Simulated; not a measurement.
Molecular dynamics on a 1×1×1 supercell (3 atoms) of WSe₂ (3R-MoS2 type), relaxed with r2SCAN+rVV10. Forces come from PBEsol in a PAW code: a Nosé-Hoover thermostat at fixed volume, 450 K, steps of 1.5 fs. Computed, non-magnetic; the trajectory is short and the cell small, so nothing here is a converged average. The structure comes from a prototype and may be hypothetical.

```yaml
crystal:
  lattice:
    - [1.6510739566, 0.9532479933, 6.5796479418]
    - [-1.6510739566, 0.9532479933, 6.5796479418]
    - [0.0, -1.9064959865, 6.5796479418]
  atoms:
    - { symbol: W, position: [-1.83143e-05, -1.83143e-05, -1.83143e-05] }
    - { symbol: Se, position: [0.4176504317, 0.4176504317, 0.4176504317] }
    - { symbol: Se, position: [0.2490345493, 0.2490345493, 0.2490345493] }
kpoints:
  mp_grid: { grid: [4, 4, 4] }
hamiltonian:
  xc: pbesol
scf:
  occupations: { method: fermi_dirac, width: 0.039 }
md:
  ensemble: nvt_nose_hoover
  temperature: 450
  timestep: 1.5
  n_steps: 20
  initial_velocities: maxwell_boltzmann
  seed: 5093
```

Run as `dft run input.yaml --threads 4 --pin off --max-ram 3686MiB --backend cpu --events-out ev --progress --plain --runs-dir out`. Wall time 18 s on 4 threads of Arm Neoverse V1, with other jobs on the host, load about 0.8 per core; peak host memory 0.41 GiB.

Question: How do temperature and energy develop?

Answer: The temperature goes from 450 K to 45 K in 30 fs. The thermostat hasn't had time to restore it. The atoms start on their lattice sites with kinetic energy alone, so much of it first passes into potential energy. 

| step | t (fs) | T (K) | free energy F from step 0 (meV/atom) | kinetic energy (meV/atom) | largest force (eV/Å) |
| --- | --- | --- | --- | --- | --- |
| 0 | 0 | 450 | 0.0 | 38.8 | 0.10 |
| 1 | 1.5 | 447 | 0.2 | 38.5 | 0.17 |
| 2 | 3 | 440 | 0.8 | 37.9 | 0.28 |
| 3 | 4.5 | 429 | 1.8 | 37.0 | 0.41 |
| 4 | 6 | 415 | 3.0 | 35.8 | 0.54 |
| 5 | 7.5 | 397 | 4.6 | 34.2 | 0.67 |
| 6 | 9 | 376 | 6.4 | 32.4 | 0.80 |
| 7 | 10.5 | 353 | 8.4 | 30.4 | 0.92 |
| 8 | 12 | 328 | 10.6 | 28.3 | 1.03 |
| 9 | 13.5 | 301 | 12.9 | 26.0 | 1.14 |
| 10 | 15 | 273 | 15.3 | 23.6 | 1.24 |
| 11 | 16.5 | 245 | 17.8 | 21.1 | 1.34 |
| 12 | 18 | 217 | 20.2 | 18.7 | 1.42 |
| 13 | 19.5 | 189 | 22.6 | 16.3 | 1.50 |
| 14 | 21 | 162 | 25.0 | 14.0 | 1.57 |
| 15 | 22.5 | 137 | 27.2 | 11.8 | 1.64 |
| 16 | 24 | 113 | 29.2 | 9.8 | 1.69 |
| 17 | 25.5 | 92 | 31.1 | 7.9 | 1.74 |
| 18 | 27 | 73 | 32.7 | 6.3 | 1.78 |
| 19 | 28.5 | 58 | 34.1 | 5.0 | 1.80 |
| 20 | 30 | 45 | 35.2 | 3.9 | 1.82 |

Positions (Å) and forces (eV/Å) at step 20:
```
W    0.008   0.040  -0.016    -0.375  -1.547   0.892
Se   0.026  -0.069   8.276    -0.091   0.936  -0.645
Se  -0.046  -0.023   4.922     0.466   0.611  -0.248
```
